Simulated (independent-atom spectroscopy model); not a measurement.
# Ion backscattering of Cs₂LiScCl₆

Material: Cs₂LiScCl₆, density 3.011 g/cm³ (from a DFT-relaxed cell). Simulated ion backscattering from a thin film (Rutherford cross sections with L'Ecuyer screening, mean atomic weights, no energy loss or resonances); ideal resolution, and atoms about as light as the ion give no peak.

Conditions: 2 MeV ⁴He ions, scattering angle 165°.

| energy (keV) | assignment | relative intensity | kinematic factor | cross section (b/sr) |
| --- | --- | --- | --- | --- |
| 150 | Li | 0.069 | 0.0750 | 0.00550 |
| 1281 | Cl | 28.2 | 0.6403 | 0.377 |
| 1408 | Sc | 7.2 | 0.7040 | 0.581 |
| 1777 | Cs | 100.0 | 0.8883 | 4.01 |

Q: How do the shares of the listed intensity compare with the atomic fractions?

A: Cs: 73.8 % of the intensity, 20.0 % of the atoms; Cl: 20.8 % of the intensity, 60.0 % of the atoms; Sc: 5.3 % of the intensity, 10.0 % of the atoms; Li: 0.1 % of the intensity, 10.0 % of the atoms. The Rutherford cross section grows roughly as Z².
